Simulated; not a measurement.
AlN (wurtzite, P6_3mc) at seven volumes, the unnamed program at the LDA level (PAW), shape and atoms relaxed at each. One row is withheld.

```csv
V (Å³/atom),P (GPa),gap on the k-mesh (eV)
9.291,23.68,5.06
9.597,?,?
9.903,6.78,4.67
10.210,0.00,4.42
10.516,-5.88,4.16
10.822,-10.95,3.93
11.128,-15.33,3.69
```

**Question.** Fit the shown pressures and predict the withheld one.

**Answer.** P = (3/2)B₀(x^(7/2) − x^(5/2))[1 + (3/4)(B′ − 4)(x − 1)] with x = (V₀/V)^(2/3). Least squares on the six rows gives V₀ = 10.209 Å³/atom, B₀ = 210 GPa, B′ = 3.82. At V = 9.597, x = 1.0421 and P = 14.61 GPa. The run itself gave 14.62 GPa.

**Question.** Do the same for the gap.

**Answer.** A parabola in y = ln(V/V₀) gives E_g = 4.42 + (-7.8)y + (-10)y² eV; at y = -0.0618 that is 4.86 eV. The run gave 4.94 eV, so one smooth curve does not hold; the edges may move to other bands or points.

The cell was relaxed with LDA under the symmetry of its start; phonons on a q-mesh show no instability.

Potentials: the earlier of the program's two PAW sets. The files were generated under PBE; for other functionals the program regenerates the frozen cores, and for LDA and PBEsol the local potential too.
